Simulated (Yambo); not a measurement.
Yambo run on CdZnSe2 (space group P3m1, No. 156). The wavefunctions are PBE (stringent potentials; Quantum ESPRESSO, PseudoDojo norm-conserving, 120 Ry, without SOC) ones on a 3×3×2 mesh (44 occupied bands); a = 4.1246 Å, b = 4.1246 Å, c = 6.8266 Å, α = 90.00°, β = 90.00°, γ = 120.00°.

Yambo input:

```
rim_cut
gw0
dyson
el_el_corr
HF_and_locXC
ppa
em1d
RandQpts= 1000000
RandGvec= 1 Ry
EXXRLvcs= 120 Ry
VXCRLvcs= 480 Ry
Chimod= "HARTREE"
% BndsRnXp
 27 | 372 |
%
NGsBlkXp= 12 Ry
% LongDrXp
 1.0 | 1.0 | 1.0 |
%
PPAPntXp= 27.2114 eV
% GbndRnge
 1 | 207 |
%
GTermKind= "BG"
DysSolver= "n"
ExtendOut
% QPkrange
 1 | 1 | 44 | 45 |
%
```

k points by index: 1 = Γ.

Table of the .qp output:

```
#    K-point    Band    Eo [eV]    E [eV]    E-Eo [eV]    Vxc [eV]    Vnlxc [eV]    Sc|Eo [eV]    Sc|E [eV]    dSc/dw|Eo [eV]    Re(Z)    Im(Z)
#
    1    44    0.000000    -0.632850    -0.632850    -16.29730    -18.99073    1.893417    2.060577    -7.186329    0.791079    -0.001422
    1    45    0.779299    0.854129    0.074831    -12.32994    -8.481413    -3.756023    -3.773695    -6.417013    0.809177    -0.001338
```
(The two width columns are left out.) Convergence of these settings isn't established.

Geometry relaxed with PBEsol.

The structure is a Materials Project entry; no match was found in the copy of COD used, and its stability was not checked.
